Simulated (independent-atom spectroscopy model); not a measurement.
Ion backscattering of K₂Fe₅Se₅

Material: K₂Fe₅Se₅, density 4.745 g/cm³ (from a DFT-relaxed cell). Simulated ion backscattering from a thin film (Rutherford cross sections with L'Ecuyer screening, mean atomic weights, no energy loss or resonances); ideal resolution, and atoms about as light as the ion give no peak.

Input settings:

```yaml
task: "rbs"
elements: ["K", "Fe", "Se"]
counts: [2, 5, 5]
density: 4.745   # g/cm^3
ion: "Li"
ion_energy: 2.0   # MeV
scattering_angle: 120   # deg
```

Conditions: 2 MeV ⁷Li ions, scattering angle 120°.

```
energy (keV)  assignment  relative intensity  kinematic factor  cross section (b/sr)
        1160           K                12.2            0.5799                  1.80
        1369          Fe                58.1            0.6844                  3.42
        1531          Se               100.0            0.7654                  5.89
```
